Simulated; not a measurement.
## BaLa3Sc4HO12 — O-17 NMR of the central transition

Cell: a computed structure from the Materials Project (it need not be an observed phase), taken as it stands.

Space group Pm (No. 6); a = 5.7898, b = 8.2951, c = 5.8735 Å, β = 90.79°.

```
site  Wyckoff  site symmetry       x       y       z
  Ba       1b              m  0.5001  0.5000  0.4779
 La2       1b              m  0.9825  0.5000  0.9519
 La3       1a              m  0.4842  0.0000  0.5461
 La4       1a              m  0.0141  0.0000  0.0329
 Sc5       2c              1  0.9956  0.7684  0.5038
 Sc6       2c              1  0.5051  0.2492  0.0057
   H       1b              m  0.9389  0.5000  0.3961
 O10       1b              m  0.3924  0.5000  0.0040
 O11       1b              m  0.0546  0.5000  0.5214
 O12       1a              m  0.6025  0.0000  0.9789
 O13       1a              m  0.8910  0.0000  0.4629
 O14       2c              1  0.7289  0.7152  0.7264
 O15       2c              1  0.8071  0.3081  0.2078
 O16       2c              1  0.2888  0.1869  0.2914
 O17       2c              1  0.2177  0.8077  0.7858
```

One atom of each set is listed.

Level of theory: DFT, PBE, plane waves and PAW, scalar-relativistic, 420 eV cutoff, Γ-centred 4×3×4 k-points, Fermi–Dirac smearing 0.02 eV.

O-17 has I = 5/2 and Q = -25.58 mb (Pyykkö 2018); at 9.4 T its Larmor frequency is ν₀ = 54.3 MHz. Only the quadrupole interaction is simulated: positions count from each site's isotropic chemical shift, and shift anisotropy, dipolar and J coupling are left out, though they dominate static lines narrower than about 10 kHz.

Simulated pattern of one O site (static powder, Gaussian broadening 1 kHz):

| offset (kHz) | height |
| --- | --- |
| -22.88 | 0 |
| -21.32 | 20 |
| -19.75 | 57 |
| -18.19 | 64 |
| -16.63 | 74 |
| -15.06 | 100 |
| -13.50 | 92 |
| -11.94 | 70 |
| -10.37 | 62 |
| -8.81 | 57 |
| -7.25 | 54 |
| -5.68 | 52 |
| -4.12 | 51 |
| -2.56 | 50 |
| -0.99 | 50 |
| 0.57 | 42 |
| 2.13 | 41 |
| 3.70 | 45 |
| 5.26 | 51 |
| 6.82 | 64 |
| 8.39 | 99 |
| 9.95 | 74 |
| 11.51 | 21 |
| 13.08 | 0 |

(1) Which |C_Q| and η does the pattern imply?

## Answers

(1) The pattern spans 32.3 kHz before broadening and its centre of gravity is at -5.39 kHz, which fixes P_Q; the places of the horns and steps fix η. That gives P_Q = 6.98 MHz, |C_Q| = 6.94 MHz and η = 0.19, the values that the calculation gives site O11 (1 H at 0.99 Å, 2 Sc at 2.25 Å; also 1 La at 2.57 Å, 2 Ba at 2.60–3.22 Å). The other sites have |C_Q| = 0.209, 0.681, 0.722, 1.25, 0.756, 0.886, 0.695 MHz. The sign of C_Q can't be read from the pattern.

At O11 V_zz points along its shortest bond, to H (within 2°).

Without spin–orbit coupling (the program notes it for La) the gradients can shift by some per cent, and by up to a factor of two, as the program warns.

Run time: the run behind this (21 atoms in its input) took 1.8 min (wall time) on one thread of Arm Neoverse V1. Launch command: `dft run input.yaml --threads 1 --pin off --max-ram 2560MiB --backend cpu --events-out ev --progress --plain --runs-dir out`. The host was shared, so the time is rough. The program was a development build.
